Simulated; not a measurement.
PtAs$_{2}$:
```yaml
crystal:
  lattice:
    - [6.15808, 0.00000, 0.00000]
    - [0.00000, 6.15808, 0.00000]
    - [0.00000, 0.00000, 26.00000]
  atoms:
    - { symbol: Pt, position: [0.00000, 0.00000, 0.50000] }
    - { symbol: Pt, position: [0.50000, 0.50000, 0.50000] }
    - { symbol: As, position: [0.13329, 0.63329, 0.50000] }
    - { symbol: As, position: [0.86671, 0.36671, 0.50000] }
    - { symbol: As, position: [0.63329, 0.86671, 0.50000] }
    - { symbol: As, position: [0.36671, 0.13329, 0.50000] }
```
The layer is periodic in x and y and isolated along z.

In-plane strain on the PBE-relaxed layer, atoms relaxed; the unnamed program at the PBE level (PAW). Strained cells keep their symmetry and size, so buckling under compression is not allowed; words on stability below refer to the unstrained layer.

```
strain x / y (%)  ΔE (meV/atom)  tension xx (N/m)  tension yy (N/m)  work function (eV)
----------------  -------------  ----------------  ----------------  ------------------
-4 / -4                   119.5             -8.47             -8.47                5.18
-2 / -2                    28.0             -3.71             -3.71                5.22
-1 / 0                      2.5             -1.28             -0.48                5.27
0 / 0                       0.0             -0.04             -0.04                5.28
1 / 0                       [?]               [?]               [?]                 [?]
2 / 2                      22.0              2.67              2.67                5.31
4 / 4                       [?]               [?]               [?]                 [?]
```

Task: Complete the blanks.

Result: 
- 4 / 4, ΔE (meV/atom): 82.7
- 4 / 4, tension xx (N/m): 4.69
- 4 / 4, tension yy (N/m): 4.69
- 4 / 4, work function (eV): 5.33
- 1 / 0, ΔE (meV/atom): 2.0
- 1 / 0, tension xx (N/m): 1.08
- 1 / 0, tension yy (N/m): 0.32
- 1 / 0, work function (eV): 5.29

Space group P4/mbm (planar pentagonal (Cairo)-type). The layer was typed in or built on a layer type; whether it exists free-standing was not checked. It is flat by the symmetry kept. Symmetry was held in the PBE relaxation; its stability against distortions is not shown here. No spin polarisation was allowed. Spin–orbit coupling is left out wherever it is not named.

Potentials: the later of the program's two PAW sets.
